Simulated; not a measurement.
ZnGe$_{2}$O in space group R3m (No. 160; Zn on 3a, O on 3a, Ge on 3a, Ge on 3a), r²SCAN (plane waves, PAW), all energies at zero smearing, with the estimated change up to a 700 eV cutoff added, with one set of potentials and settings (totals compare only within such a set). Cell of 4 atoms (1 Zn, 1 O, 2 Ge): -12498.003 eV.

| element | reference phase | E (eV/atom) |
|---|---|---|
| Zn | P6_3/mmc, 2 atoms in the cell | -3325.6811 |
| O | C2/m, 4 atoms in the cell, spin-polarised | -566.0346 |
| Ge | Fd-3m, 2 atoms in the cell | -4302.9121 |

Formation energy per atom, worked out: (-12498.003 − 1×(-3325.6811) − 1×(-566.0346) − 2×(-4302.9121))/4 = -0.116 eV/atom (-11 kJ per mol of atoms), at 0 K, without zero-point energy or fitted corrections.

The start of the workflow was typed in or built on a structure type; neither database checked (COD, Materials Project) lists it. Its standing as an ambient phase is unchecked. Symmetry was held in the r²SCAN relaxation; its stability against distortions is not shown here. The volume moved by 23 % from the start of the relaxation. The references are the lowest solids computed at this level, not always the standard phases (solids in place of the gases).

Potentials: the earlier of the program's two PAW sets. The files were generated under PBE; for other functionals the program regenerates the frozen cores, and for LDA and PBEsol the local potential too.
